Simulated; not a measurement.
A starting guess for ZnSnN₂:

```
CELL_PARAMETERS angstrom
      1.57336     0.90838     5.20968
     -1.57336     0.90838     5.20968
      0.00000    -1.81676     5.20968
ATOMIC_POSITIONS crystal
  Zn 0.00000 0.00000 0.00000
  Sn 0.50000 0.50000 0.50000
  N  0.75853 0.75853 0.75853
  N  0.24147 0.24147 0.24147
```

Task: What pressure and largest force component does r²SCAN (plane waves, PAW) find here?

Result: 4.3 GPa and 1.35 eV/Å.

Task: Cell and atoms are relaxed under the start's symmetry. What changes?

Result: The volume grows by 0.2 % and the energy changes by -27 meV/atom; space group R-3m. Structure at the end of this first relaxation, on a 9×9×9 k-mesh:
```
CELL_PARAMETERS angstrom
      1.58368     0.91434     5.15062
     -1.58368     0.91434     5.15062
      0.00000    -1.82868     5.15062
ATOMIC_POSITIONS crystal
  Zn 0.00000 0.00000 0.00000
  Sn 0.50000 0.50000 0.50000
  N  0.75357 0.75357 0.75357
  N  0.24643 0.24643 0.24643
```

The start of the workflow was typed in or built on a structure type; neither database checked (COD, Materials Project) lists it. It is a hypothetical layered cell with octahedral Zn and Sn; the known ZnSnN₂ is wurtzite-derived, with tetrahedral cations. Symmetry was held in the r²SCAN relaxation; its stability against distortions is not shown here. Spin–orbit coupling is left out wherever it is not named.

Potentials: the earlier of the program's two PAW sets. The files were generated under PBE; for other functionals the program regenerates the frozen cores, and for LDA and PBEsol the local potential too.
